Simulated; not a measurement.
Nb₃Tl, settings compared

input.yaml:

```yaml
crystal:
  lattice:
    - [5.378889, 0.0, 0.0]
    - [0.0, 5.378889, 0.0]
    - [0.0, 0.0, 5.378889]
  atoms:
    - { symbol: Nb, position: [0.25, 0.0, 0.5] }
    - { symbol: Nb, position: [0.5, 0.75, 0.0] }
    - { symbol: Nb, position: [0.75, 0.0, 0.5] }
    - { symbol: Nb, position: [0.5, 0.25, 0.0] }
    - { symbol: Nb, position: [0.0, 0.5, 0.75] }
    - { symbol: Nb, position: [0.0, 0.5, 0.25] }
    - { symbol: Tl, position: [0.0, 0.0, 0.0] }
    - { symbol: Tl, position: [0.5, 0.5, 0.5] }
  symmetry: { tolerance: 0.0003 }
kpoints:
  mp_grid: { grid: [4, 4, 4], shift: [0, 0, 0] }
magnetization:
  spin_polarized: false
scf:
  occupations: { method: fermi_dirac }
hamiltonian:
  pseudopotentials: { kind: paw }
  xc: pbe
basis:
  ecutwfc: 420
output:
  forces: true
  stress: true
  eigenvalues: true
  write_density: true
  write_potential: true
  elf: true
  volumetric_format: npy
```

Launch command:

```bash
dft run input.yaml --threads 1 --pin off --max-ram 2560MiB --backend cpu --events-out ev --progress --plain --runs-dir out
```

Origin of the cell: a database entry, scaled a little.

The smearing width isn't typed, so it takes its default of 0.1 eV.

Output of this run (shortened):

```
SCF iter   1: F=—  HF=-50200.571557 eV  Δρ=6.32e-3  dr2=5.59e-2  defer=1
SCF iter   2: F=—  HF=-50200.559314 eV  Δρ=3.50e-3  dr2=1.74e-2  defer=1
SCF iter   3: F=—  HF=-50200.554587 eV  Δρ=4.29e-4  dr2=1.77e-4  defer=1
SCF iter   4: F=—  HF=-50200.554594 eV  Δρ=7.21e-5  dr2=5.65e-6  defer=1
SCF iter   5: F=—  HF=-50200.554911 eV  Δρ=1.30e-5  dr2=2.92e-7  defer=1
SCF iter   6: F=-50200.554911 eV  HF=-50200.554911 eV  Δρ=2.80e-6  dr2=1.47e-8
SCF 1 converged in 6 iterations: F = -50200.554911 eV  dr2 = 1.47e-8
SCF converged after 6 iterations
Free energy (F): -50200.554911 eV
Harris-Foulkes:  -50200.554911 eV  (|F-HF|=6.89e-9)
Internal energy: -50200.177989 eV  (E = F + TS)
E sigma→0 (E₀):  -50200.366450 eV
Entropy (-TS):   -0.376922 eV (-47.115 meV/atom)
Fermi energy:    16.476856 eV
--- Per-component energies (eV) ---
  E_band       = -362.537784
  E_kinetic    = 3033.743507
  E_local      = -5750.655628  (includes V_loc(G=0)·N_el)
  E_nonlocal   = 1352.398032
  E_hartree    = 1880.545601
  E_xc         = -1510.137953
  E_vxc        = -1557.435789  (∫ρ·V_xc dr)
  E_paw        = -38775.968381  (= ΣΔE_a)
  E_vpaw       = -1201.677989  (= ΣTr[D̂ρ^β])
  E_aug_tail   = 0.000111  (compensation charges beyond the density's cutoff)
  E_ewald      = -10430.103279
  E_smearing   = -0.376922  (= −TS)
  Σ components = -50200.554911   (vs F -50200.554911, Δ=0.00e0)
--- Forces (eV/Å), atoms counted from 1 ---
  atom   1  Nb     0.000000     0.000000     0.000000
  atom   2  Nb    -0.000000    -0.000000     0.000000
  atom   3  Nb     0.000000    -0.000000     0.000000
  atom   4  Nb     0.000000     0.000000     0.000000
  atom   5  Nb     0.000000     0.000000     0.000000
  atom   6  Nb     0.000000     0.000000    -0.000000
  atom   7  Tl     0.000000    -0.000000     0.000000
  atom   8  Tl     0.000000     0.000000     0.000000
  max |Σ_I F_I| component: 9.18e-18 eV/Å
--- Stress (GPa, compression-positive) ---
       -2.642548       0.000000       0.000000
        0.000000      -2.642548       0.000000
        0.000000       0.000000      -2.642548
  P = ⅓ Tr σ = -2.6425 GPa (-26.425 kbar)
```

The same input was run again with these changes:

1. `hamiltonian.hubbard` default → { sites: [{ species: Nb, l: d, u_eff: 2.0 }], double_counting: amf }
2. `scf.initial_density.chi_scale` default → 0.1; `kpoints.mp_grid.shift` [0, 0, 0] → [0.5, 0.5, 0.5]
3. `kpoints.mp_grid.shift` [0, 0, 0] → [0.5, 0.5, 0.5]
4. `magnetization` { spin_polarized: false } → default; `crystal.atoms[0].spin` default → 2.0; `scf.max_iter` default → 60; typed moments: Nb1 2

| run | end | SCF iterations | P (GPa) | max force component (eV/Å) | gap on mesh (eV) | moment (μB) | ΔE(σ→0) (meV/atom) |
| --- | --- | --- | --- | --- | --- | --- | --- |
| base | converged | 6 | -2.64 | 0.000 | none | – | 0 |
| 1 | converged | 8 | -2.46 | 0.000 | none | – | – |
| 2 | converged | 8 | -2.32 | 0.000 | none | – | -0.96 |
| 3 | converged | 6 | -2.32 | 0.000 | none | – | -0.96 |
| 4 | input refused | 0 | – | – | – | – | – |

Energies are compared only where functional, datasets, charge and starting cell are the same.

Caveats of the base run: no moments, though an odd count or open d shells may carry them; no spin-orbit coupling, though heavy elements are present.

The base run ran for 3.2 s on 1 thread of Intel(R) Xeon(R) 6975P-C (Granite Rapids), with other jobs on the host, peak memory 0.45 GiB, from the program's own first density.
